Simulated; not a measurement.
A starting guess for TaNOF:

```xyz
4
Lattice="3.9523 0.0000 0.0000 0.0000 4.0592 0.0000 0.0000 0.0000 4.3796" Properties=species:S:1:pos:R:3 pbc="T T T"
Ta     0.0000     0.0000     0.0000
N      1.9762     0.0000     0.0000
O      0.0000     2.0296     0.0000
F      0.0000     0.0000     2.1898
```

### Question
What pressure does plane-wave PAW PBE find here?

### Answer
-10.4 GPa.

### Question
Cell and atoms are relaxed under the start's symmetry. What changes?

### Answer
The volume shrinks by 9.3 % and the energy changes by -86 meV/atom; space group Pmmm. Structure at the end of this first relaxation, on a coarse k-mesh:
```xyz
4
Lattice="3.9615 0.0000 0.0000 0.0000 3.9067 0.0000 0.0000 0.0000 4.1193" Properties=species:S:1:pos:R:3 pbc="T T T"
Ta     0.0000     0.0000     0.0000
N      1.9807     0.0000     0.0000
O      0.0000     1.9534     0.0000
F      0.0000     0.0000     2.0596
```

The start of the workflow was typed in or built on a structure type; neither database checked (COD, Materials Project) lists it. Whether it is the stable phase at ambient conditions was not checked. Symmetry was held in the PBE relaxation; whether a distortion lowers the energy is not shown. The run is not spin-polarised. Scalar-relativistic: spin–orbit coupling is off unless named, which matters more the heavier the elements.

Potentials: the earlier of the program's two PAW sets.
